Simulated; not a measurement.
## Formation energy of RaSi (CsCl-type structure)

Computed with an electronic-structure code (plane waves, PAW, 600 eV cutoff): PBEsol, scalar-relativistic, no spin polarisation, Γ-centred 8×8×8 mesh, 0.05 eV Gaussian smearing; PAW files: the program's generated set soft_2.

The cell came from substitution into a structure type; whether the compound takes it is for experiment to say.

The structure is cubic, space group Pm-3m (No. 221). The conventional cell has a = 4.037 Å, b = 4.037 Å, c = 4.037 Å, α = 90.00°, β = 90.00°, γ = 90.00°. Ra (site symmetry m-3m) has 8 Si at 3.50 Å as nearest neighbours. Si (site symmetry m-3m) is surrounded by 8 Ra at 3.50 Å. (Shells end 15 % past the nearest neighbour.)

The elements were computed in their standard states with the same datasets, cutoff and functional (metals past bismuth relaxed, though not below 94.5 % of their measured volumes, the rest of the way estimated from pressure and bulk modulus). Total energies depend on the potentials used, so only differences within one code and one set of settings carry meaning.

Energy of the relaxed cell (2 atoms, smearing extrapolated to zero): -15806.697 eV. Elements, in eV/atom: Ra -15185.392, Si -621.493.

Q: What is the formation energy?

A: [-15806.697 − (1 × -15185.392 + 1 × -621.493)] / 2 = 0.09 eV/atom, or 9 kJ per mole of atoms.

The value is for 0 K, without zero-point energy. A positive value means that this structure is unstable even against the elements at this level.

These numbers lack spin–orbit coupling.

Cost: 5 of the runs behind this (PBEsol single point; inputs of 2 atoms) needed 1.2 to 5.2 s of wall time each (median 1.3 s), on 4 threads of Arm Neoverse V2. Launch command: `dft run input.yaml --threads 4 --pin off --max-ram 4096MiB --backend cpu --events-out ev --progress --plain --runs-dir out`. The hosts were shared, so the times are rough. The program was a development build.
